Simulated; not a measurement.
ZnSnO3:
```cif
data_O18Sn6Zn6
_chemical_formula_sum 'Zn6 Sn6 O18'
_space_group_name_H-M_alt 'R3c :H'
_space_group_IT_number 161
_space_group_name_Hall 'R 3 -2"c'
_cell_length_a 5.34195
_cell_length_b 5.34195
_cell_length_c 14.20943
_cell_angle_alpha 90.000
_cell_angle_beta 90.000
_cell_angle_gamma 120.000
loop_
_atom_site_label
_atom_site_type_symbol
_atom_site_symmetry_multiplicity
_atom_site_Wyckoff_symbol
_atom_site_fract_x
_atom_site_fract_y
_atom_site_fract_z
_atom_site_occupancy
Zn1 Zn 6 a 0.00000 0.00000 0.20626 1
Sn1 Sn 6 a 0.00000 0.00000 0.48780 1
O1 O 18 b 0.02439 0.36888 0.25188 1
```
(The calculation used a cell of 10 atoms; values per cell refer to that cell.)

Relaxed at zero pressure with the unnamed program at the PBE level (PAW).

### Question
The volume is raised by 3 % and shape and atoms relax at that volume. What pressure results, and how do the axes share the change?

### Answer
-4.5 GPa; a 0.8 %, b 0.8 %, c 1.3 %; the energy rises by 5 meV/atom.

### Question
The gap sampled on the k-mesh is 1.10 eV before. And after?

### Answer
0.91 eV.

### Question
Give the new structure.

### Answer

Space group R3c, hexagonal axes (No. 161); a = b = 5.386 Å, c = 14.395 Å, α = β = 90.00°, γ = 120.00°

| atom | site | symmetry | x | y | z |
|---|---|---|---|---|---|
| Zn | 6a | 3. | 0.0000 | 0.0000 | 0.2071 |
| Sn | 6a | 3. | 0.0000 | 0.0000 | 0.4883 |
| O | 18b | 1 | 0.0232 | 0.3689 | 0.2515 |

The phase is kept; no other phase was compared at this pressure.

The PBE relaxation kept the symmetry of its start. Spin–orbit coupling is left out wherever it is not named.

Potentials: the later of the program's two PAW sets.
